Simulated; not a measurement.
Polymorphs of Ru, each relaxed with PBE in a plane-wave PAW code:

A: bcc (W type) (Im-3m), a = 3.053 Å, b = 3.053 Å, c = 3.053 Å, α = 90.00°, β = 90.00°, γ = 90.00°

B: dhcp (α-La type) (P6_3/mmc), a = b = 2.709 Å, c = 8.701 Å, α = β = 90.00°, γ = 120.00°

C: body-centred tetragonal (I4/mmm), a = 3.238 Å, b = 3.238 Å, c = 2.735 Å, α = 90.00°, β = 90.00°, γ = 90.00°

D: hcp (Mg type) (P6_3/mmc), a = b = 2.721 Å, c = 4.295 Å, α = β = 90.00°, γ = 120.00°

**Question.** Put the candidates in order of energy per atom at 0 K, lowest first, for PBE.

**Answer.** D (+0 meV/atom), B (+81 meV/atom), C (+517 meV/atom), A (+626 meV/atom)

Spin orders computed, not proven ground states: C ferromagnetic. Typed or built starts, not in the databases checked: A; C. Not the usual ambient phase: A; B; C. All cells were relaxed under the symmetry of their starts (and spin orders); stability against distortions was not tested throughout. Rows with no word on spin ran without spin polarisation. Spin–orbit coupling is left out wherever it is not named.

Energies hold the estimated change up to a 700 eV cutoff; steps of a few meV lie near the error of the meshes.

Potentials: the earlier of the program's two PAW sets.
